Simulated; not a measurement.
Rb2NaRhF6 in space group Fm-3m (No. 225; Rb on 8c, Na on 4b, Rh on 4a, F on 24e) at seven volumes, plane-wave PAW r²SCAN, cell held cubic and atoms relaxed at each. One row is withheld.

| V (Å³/atom) | P (GPa) | gap on the k-mesh (eV) |
|---|---|---|
| 13.815 | 6.04 | 2.74 |
| 14.271 | ? | ? |
| 14.726 | 1.64 | 2.64 |
| 15.182 | 0.01 | 2.60 |
| 15.637 | -1.32 | 2.57 |
| 16.093 | -2.39 | 2.54 |
| 16.548 | -3.28 | 2.51 |

Question: Fit the shown pressures and predict the withheld one.

Answer: P = (3/2)B₀(x^(7/2) − x^(5/2))[1 + (3/4)(B′ − 4)(x − 1)] with x = (V₀/V)^(2/3). Least squares on the six rows gives V₀ = 15.186 Å³/atom, B₀ = 48.8 GPa, B′ = 5.71. At V = 14.271, x = 1.0423 and P = 3.62 GPa. The run itself gave 3.64 GPa.

Question: Do the same for the gap.

Answer: A parabola in y = ln(V/V₀) gives E_g = 2.60 + (-1.2)y + (2)y² eV; at y = -0.0621 the fit, before its coefficients are rounded, gives 2.69 eV. The run gave 2.69 eV.

The workflow started from a Materials Project entry (that database holds measured and hypothetical structures alike); the Crystallography Open Database files this formula in space group No. 225, but the cells were not matched. Whether it is the stable phase at ambient conditions was not checked. Symmetry was held in the r²SCAN relaxation; its stability against distortions is not shown here. The run is not spin-polarised. Scalar-relativistic: spin–orbit coupling is off unless named, which matters more the heavier the elements.

Potentials: the later of the program's two PAW sets.
